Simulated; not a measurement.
Screening note. The pitch of a micro-beam scales with √(E/ρ), and the ratio of shear to bulk modulus hints at brittleness.

The yardstick is WC. A doubly clamped beam 20 μm long and 200 nm thick, first flexural mode, no residual stress.

Methods, by column: K, G: PBEsol, elastic tensor, Hill average; density, volume per atom: PBEsol, relaxed cell.

Runs started from generated or typed cells of the structure named: V2AlC; TaC; WC. No claim is made that these are known or stable phases: Ga3AlN4 (Pm, mP8). Run without spin polarisation: V2AlC. Spin–orbit coupling is left out unless named.

| crystal | K (GPa) | G (GPa) | density (g/cm³) | V (Å³/atom) |
|---|---|---|---|---|
| NbC (rock salt) | 320 | 217 | 7.91 | 11.01 |
| V2AlC (P6₃/mmc) | 184 | 140 | 5.01 | 11.68 |
| TaC (rock salt) | 344 | 232 | 14.65 | 10.94 |
| WC (P-6m2), reference | 409 | 297 | 15.81 | 10.28 |
| Ga3AlN4 (Pm, mP8) | 192 | 109 | 5.44 | 11.15 |

Model: Pugh ratio k = G/K (over about 0.57 points to brittle, under it to ductile behaviour); E = 9KG/(3K + G); bar speed = √(E/ρ); f = 1.028 √(E/ρ) t/L², in MHz for km/s, nm and μm.

Q: Work out G/K, E, bar speed and beam frequency for V2AlC.

A: 
k = 140/184 = 0.76; E = 9 × 184 × 140/(3 × 184 + 140) = 335.0 GPa; bar speed: √(335.0/5.01) = 8.18 km/s; f = 1.028 × 8.18 × 200/20² = 4.20 MHz.

Q: Put the candidates in order of beam frequency, highest first.

A: The same steps for every row:

| crystal | k = G/K | E (GPa) | bar speed (km/s) | beam frequency (MHz) |
|---|---|---|---|---|
| NbC (rock salt) | 0.68 | 531.0 | 8.19 | 4.21 |
| V2AlC (P6₃/mmc) | 0.76 | 335.0 | 8.18 | 4.20 |
| TaC (rock salt) | 0.67 | 568.3 | 6.23 | 3.20 |
| WC (P-6m2), reference | 0.73 | 717.4 | 6.74 | 3.46 |
| Ga3AlN4 (Pm, mP8) | 0.57 | 275.0 | 7.11 | 3.65 |

In order of beam frequency, highest first: NbC (4.21 ± 0.091) ≈ V2AlC (4.20 ± 0.089), Ga3AlN4 (Pm, mP8) (3.65 ± 0.080), WC (3.46 ± 0.074), TaC (3.20 ± 0.069). The ± follows from allowances picked for this note (K 5 %, G 5 %, density 1 %), carried to first order and added in quadrature; ≈ joins neighbours closer than their two ± added in quadrature. On this figure 3 of 4 candidates do clearly better than the reference.

Polycrystal averages of solids that hold B, C, N, O or Si, with a universal anisotropy index under 0.8. Film stress and anchors shift real frequencies, and Pugh's ratio is a rule of thumb. Where several phases of a formula are at hand, those over 0.1 eV/atom above the lowest were not drawn (by r²SCAN where it compared them, else by the largest value; a layered or molecular lowest phase counts only with a dispersion term); other phases could lie lower still. Rows were sampled with a lean to familiar crystals, related or not, whatever their agreement with measurement; tables with many equal figures were not kept. Limits of the draw: G over 60 GPa and over half of K, three elements at most and B, C, N, O or Si among them, no carbonates, anisotropy index under 0.8; for moduli and speeds, an anisotropy index under 2.5, no layered crystals; no unfamiliar magnets, and cubic perovskites only if shown or known to be stable. As a rule kept out of such tables: 4f compounds, open-shell compounds run without a Hubbard term, cells found unstable in the tests at hand, cells close to a higher symmetry, and runs set to a pressure or over 12 % in volume from the crystal's fullest run.
